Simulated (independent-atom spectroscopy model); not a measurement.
LiLaGe₂: electron-excited X-ray lines

Material: LiLaGe₂, density 5.659 g/cm³ (from a cell in the Crystallography Open Database). Calculated thin-foil intensities (RBEB ionisation, xraylib yields and rates) for an ideal detector. Only a fixed set of main lines is modelled (Kα, Kβ; from Sc Lℓ, Lη, Lα, Lβ1-4,6,15, Lγ1-3; from Gd Mα and Mβ, which are rough), and Siegbahn partners within 80 eV are merged at their weighted mean. Lines under 0.5 % are left out.

Input settings:

```yaml
task: "edx"
elements: ["Li", "La", "Ge"]
counts: [1, 1, 2]
density: 5.659   # g/cm^3
beam_energy: 120.0   # keV
range_end: 20   # keV
```

Conditions: 120 keV beam, spectrum up to 20 keV.

| energy (keV) | assignment | relative intensity |
| --- | --- | --- |
| 1.037 | Ge Lℓ | 4.9 |
| 1.068 | Ge Lη | 1.9 |
| 1.188 | Ge Lα1,2 | 100.0 |
| 1.219 | Ge Lβ1 | 42.3 |
| 1.291 | Ge Lβ3,4 | 5.5 |
| 4.121 | La Lℓ | 1.7 |
| 4.529 | La Lη | 0.53 |
| 4.649 | La Lα1,2 | 43.7 |
| 5.042 | La Lβ1 | 19.3 |
| 5.062 | La Lβ4 | 2.9 |
| 5.143 | La Lβ3 | 4.5 |
| 5.384 | La Lβ2,15 | 7.1 |
| 5.792 | La Lγ1 | 3.2 |
| 6.069 | La Lγ2,3 | 1.7 |
| 9.876 | Ge Kα1,2 | 75.1 |
| 10.980 | Ge Kβ1,3 | 10.8 |

Question: How do the shares of the listed intensity compare with the atomic fractions?

Answer: Ge: 73.9 % of the intensity, 50.0 % of the atoms; La: 26.1 % of the intensity, 25.0 % of the atoms. Ionisation cross sections and fluorescence yields differ from line to line. No peak is listed for Li (not excited, outside the range or under the cut).
